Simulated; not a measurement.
CdCl$_{2}$ in space group R-3m (No. 166; Cd on 3a, Cl on 6c), PBE (plane waves, PAW), all energies at zero smearing, with the estimated change up to a 700 eV cutoff added, with one set of potentials and settings (totals compare only within such a set). Cell of 3 atoms (1 Cd, 2 Cl): -10416.774 eV.

| element | reference phase | E (eV/atom) |
|---|---|---|
| Cd | P6_3/mmc, 2 atoms in the cell | -8254.4547 |
| Cl | Cmce, 4 atoms in the cell | -1079.4982 |

Formation energy per atom, worked out: (-10416.774 − 1×(-8254.4547) − 2×(-1079.4982))/3 = -1.108 eV/atom (-107 kJ per mol of atoms), at 0 K, without zero-point energy or fitted corrections.

The cell is a constructed one: a structure type filled with these elements; the Crystallography Open Database files this formula in space group No. 166, but the cells were not matched. Its standing as an ambient phase is unchecked. The cell was relaxed with PBE under the symmetry of its start; whether a distortion lowers the energy is not shown. The volume lies over 15 % above that of the usual cell of this phase: another minimum, or an error of the functional. A crystal of weakly bound layers computed without a dispersion correction: the cell and the soft elastic constants depend strongly on that. The references are the lowest solids computed at this level, not always the standard phases (solids in place of the gases).

Potentials: the later of the program's two PAW sets.
